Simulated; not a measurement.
YN:
```
CELL_PARAMETERS angstrom
      0.00000     2.44791     2.44791
      2.44791     0.00000     2.44791
      2.44791     2.44791     0.00000
ATOMIC_POSITIONS crystal
  N  0.00000 0.00000 0.00000
  Y  0.50000 0.50000 0.50000
```

Relaxed with r²SCAN.

Give charges and volumes of the independent atoms from Bader basins, r²SCAN in a plane-wave PAW code.



| atom | Bader charge (e) | Bader volume (Å³) |
|---|---|---|
| N1 | -1.97 | 16.4 |
| Y2 | +1.97 | 13.0 |

Space group Fm-3m (rock salt). The cell was relaxed with r²SCAN under the symmetry of its start. No spin polarisation was allowed.

Potentials: the later of the program's two PAW sets.
